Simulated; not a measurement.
Consider the following.

ScB2:
```
CELL_PARAMETERS angstrom
     -1.32967     1.32967     4.27761
      1.32967    -1.32967     4.27761
      1.32967     1.32967    -4.27761
ATOMIC_POSITIONS crystal
  Sc 0.00000 0.00000 0.00000
  B  0.28843 0.28843 0.00000
  B  0.71157 0.71157 0.00000
```

This is the PBEsol-relaxed structure.

All from the unnamed program at the PBEsol level (PAW), unless another level is named. Predict the electronic character.

metallic (no gap).

What about the density of states at the Fermi level?

0.56 states/eV per atom (mean over ±0.08 eV).

Next, the formation energy from the elements (no fitted shifts)?

0.38 eV/atom.

Space group I4/mmm (MoSi2 or CaC2 type). The cell is a constructed one: a structure type filled with these elements; neither database checked (COD, Materials Project) lists it. COD files the formula under space group No. 191. Whether it is the stable phase at ambient conditions was not checked. Symmetry was held in the PBEsol relaxation. At this level the phase is dynamically unstable (imaginary phonons). No spin polarisation was allowed. The references are the lowest solids computed at this level, not always the standard phases.

Potentials: the earlier of the program's two PAW sets. The files were generated under PBE; for other functionals the program regenerates the frozen cores, and for LDA and PBEsol the local potential too.
